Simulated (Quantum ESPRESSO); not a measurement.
# CsCdCl3 (Pm-3m) under strain

```xyz
5
Lattice="5.2644 0.0000 0.0000 0.0000 5.2644 0.0000 0.0000 0.0000 5.2644" Properties=species:S:1:pos:R:3 pbc="T T T"
Cs     0.0000     0.0000     0.0000
Cd     2.6322     2.6322     2.6322
Cl     0.0000     2.6322     2.6322
Cl     2.6322     0.0000     2.6322
Cl     2.6322     2.6322     0.0000
```
The cell was made here from a computed Materials Project entry: atoms relaxed in the unchanged cell (PBE without dispersion, pw.x of a modified build of Quantum ESPRESSO, symmetry kept). The parent is CsCdCl3 in Pm-3m; whether this form has been observed was not checked. Stability against distortions was not tested.

The last row's change in full: strained by +2 % along the cube axis and by -1 % across it, atoms relaxed (PBE, pw.x of Quantum ESPRESSO); the other rows go along the same path.

Method: field gradients by a PBE PAW density (pw.x of Quantum ESPRESSO, JTH datasets) with the all-electron reconstruction of Petrilli and co-workers, 25 Ha, k-mesh 4×4×4 through Γ. Values are those of the named site's first atom. Cores are frozen. Against all-electron runs on small test molecules, this scheme's |Vzz| missed by −3 to −9 % on Cl. Cs, Cd had no test against all-electron runs. Spin–orbit coupling is left out, a limit on Cs. Static lattice: thermal averaging is not included.

Unchanged cell: Vzz Cs (a.u.) = 0.000, Vzz Cd (a.u.) = 0.000, Vzz Cl1 (a.u.) = 1.430, Vzz Cl2 (a.u.) = 1.430.

**Question.** How do these values move along the path (axial strain (%): -2, +2)?

**Answer.** 
| axial strain (%) | Vzz Cs (a.u.) | Vzz Cd (a.u.) | Vzz Cl1 (a.u.) | Vzz Cl2 (a.u.) |
|---|---|---|---|---|
| -2 | -0.030 | -0.237 | 1.384 | 1.516 |
| 0 | 0.000 | 0.000 | 1.430 | 1.430 |
| +2 | 0.041 | 0.230 | 1.471 | 1.342 |

As single numbers, gradients under 0.02 a.u. lie near what cutoff and mesh leave (some 0.003 a.u. in our sweeps); these rows share cutoff and mesh counts, so their differences are steadier.
